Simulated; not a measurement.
Monolayer Be2Si (1T M2X-type, P-3m1 in the vacuum cell, 3 atoms) under equal strain ε along x and y, atoms relaxed, plane-wave PAW PBE. Strained cells keep size and symmetry, so buckling is not allowed; words on stability below refer to the unstrained layer.

```tsv
ε (%)	tension xx (N/m)
-4	-10.98
-2	-4.98
0	0.00
2	3.78
4	?
```

Task: Fit the shown tensions and predict the withheld one.

Result: A parabola gives σ = -0.03 + 218.5ε + (-1388)ε² N/m, whose slope estimates C11 + C12. At ε = 0.04 that is 6.49 N/m. The run itself gave 6.53 N/m.

The layer was typed in or built on a layer type; whether it exists free-standing was not checked. Symmetry was held in the PBE relaxation; its stability against distortions is not shown here.

Potentials: the later of the program's two PAW sets.
